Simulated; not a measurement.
Crystals of one structure type (anti-perovskite), relaxed and computed with PBEsol in a plane-wave PAW code.

| crystal | a (Å) | ΔH_f (eV/atom) | highest Γ mode, no LO–TO term (cm⁻¹) | B₀ by P(V) fit (GPa) |
|---|---|---|---|---|
| AlRu3N | 3.958 | -0.14 | 400 | 280 |
| SnMo3N | 4.138 | -0.19 | 516 | 258 |
| InRu3N | 4.037 | 0.04 | 286 | 267 |
| SnRu3N | ? | ? | ? | ? |
| SnIr3N | 4.131 | 0.62 | 232 | 256 |

### Question
Fill in the missing entries.

### Answer

- SnRu3N, a (Å): 4.041
- SnRu3N, ΔH_f (eV/atom): 0.07
- SnRu3N, highest Γ mode, no LO–TO term (cm⁻¹): 345
- SnRu3N, B₀ by P(V) fit (GPa): 269

Typed or built starts, not in the databases checked: AlRu3N, anti-perovskite; SnMo3N, anti-perovskite; InRu3N, anti-perovskite; SnRu3N, anti-perovskite; SnIr3N, anti-perovskite. Began spin-polarised and lost the moments: AlRu3N, anti-perovskite; SnMo3N, anti-perovskite; InRu3N, anti-perovskite; SnRu3N, anti-perovskite; SnIr3N, anti-perovskite. Found unstable against distortion at this level (a separate matter from the sign of ΔH_f, which if positive means unstable against the elements): SnMo3N, anti-perovskite; SnIr3N, anti-perovskite. All cells were relaxed under the symmetry of their starts (and spin orders); stability against distortions was not tested throughout. Scalar-relativistic: spin–orbit coupling is off unless named, which matters more the heavier the elements.

Potentials: the earlier of the program's two PAW sets. The files were generated under PBE; for other functionals the program regenerates the frozen cores, and for LDA and PBEsol the local potential too.

Formation energies count from the lowest solids of the elements computed at the same level, not from gases.
